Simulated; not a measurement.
# Zn2P: balancing the decomposition

Level of theory: DFT PBE, scalar-relativistic, plane waves, PAW. All cells share a 420 eV cutoff and Γ-centred k meshes spaced at most about 0.3 Å⁻¹ (about 0.25 or finer for metals, 2π included). No spin polarisation.

The zero of energy is the elements' standard structures at the same level; no fitted shifts are applied. The references include black phosphorus.

These are static total energies at zero pressure. In Zn2P P-6m2 an odd number of electrons in the primitive cell allows no gap without spin; a larger cell or a magnetic state could open one. The reference form of P is held partly by dispersion forces, which this level lacks.

A trial structure of Zn2P (reached from: In2Bi type (P-6m2); relaxed: space group P-6m2 (No. 187), a = 4.598 Å, c = 2.572 Å) has a formation energy of 0.259 eV/atom. At its composition the lowest mixture among the elements and 2 reference phases computed alike (others may be missing) consists of these:

```tsv
phase	source	ΔE_f (eV/atom)
Zn (solid)	element	-0.004
Zn3P2 (P4_2/nmc)	Materials Project	-0.208
```

The lowest database cell of Zn (-0.004) lies slightly below the reference, hence the non-zero entry.

Question: Write the balanced decomposition and find its energy per atom, per formula unit and per mole of formula units.

Answer: Balancing Zn and P gives 2 Zn2P → Zn + Zn3P2. The left side holds 6 atoms, and the products take 1/6 (Zn) and 5/6 (Zn3P2) of them. The mixture therefore lies at 1/6 × (-0.004) + 5/6 × (-0.208) = -0.174 eV/atom. The reaction energy is -0.174 − (0.259) = -0.433 eV/atom. Times 3 atoms that is -1.299 eV per Zn2P, and times 96.485 it is -125 kJ per mole of Zn2P. Decomposition is downhill, so the trial structure is unstable against this mixture.
